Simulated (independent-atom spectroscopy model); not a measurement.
# Electron backscattering and penetration of Ba₅Pb₃

Material: Ba₅Pb₃, density 5.942 g/cm³ (from a DFT-relaxed cell). Monte Carlo simulation with 6000 electron tracks, free-atom Dirac elastic cross sections and the Joy-Luo stopping power; no straggling, secondaries or channelling.

Beam tilt 45° from the normal.

```csv
beam (keV),backscatter coefficient,mean exit energy / beam energy,depth holding 99 % of tracks (nm),median deposition depth (nm),radius holding 90 % of exits (nm)
7,0.54,0.77,330,84,170
20,0.55,0.80,1600,440,860
30,0.56,0.80,3000,820,1600
```

Run: 1.7 s of CPU time on 1 thread of Intel(R) Xeon(R) Processor @ 2.60GHz (shared host), peak memory 0.87 GiB.
